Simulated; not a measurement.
The relaxed structure here is a generated cell of ZnRh: the first start was made by placing the elements on the sites of a structure type, and the end was not matched to a known phase here, so it may be hypothetical.

The end point of a relaxation of ZnRh. Space group P6₃/mmc (No. 194). Level of theory: PBEsol (plane waves to 420 eV, PAW, scalar-relativistic).

```cif
data_Rh2Zn2
_chemical_formula_sum 'Rh2 Zn2'
_space_group_name_H-M_alt 'P 1'
_space_group_IT_number 1
_cell_length_a 4.16520
_cell_length_b 4.16520
_cell_length_c 4.88442
_cell_angle_alpha 90.000
_cell_angle_beta 90.000
_cell_angle_gamma 120.000
loop_
_space_group_symop_operation_xyz
  'x, y, z'
loop_
_atom_site_label
_atom_site_type_symbol
_atom_site_fract_x
_atom_site_fract_y
_atom_site_fract_z
_atom_site_occupancy
Rh1 Rh 0.33333 0.66667 0.25000 1
Rh2 Rh 0.66667 0.33333 0.75000 1
Zn1 Zn 0.33333 0.66667 0.75000 1
Zn2 Zn 0.66667 0.33333 0.25000 1
```

For ZnRh, the volume per atom is 18.35 Å³, the density is 7.62 g/cm³ and the band gap is no gap (metallic). The density of states at the Fermi level comes out as about 1.0 states/eV/atom (0.05 eV Fermi–Dirac broadening, 13×13×10 k-mesh), the shortest distances is Rh–Zn 2.40 Å; Rh–Rh 3.43 Å; Zn–Zn 3.43 Å and the k-mesh is 13×13×10.

No spin polarisation in the result.

The run could not lose the symmetry of its start, so the end can be a saddle point.

All atoms sit on sites fixed by symmetry, so only the cell could relax.
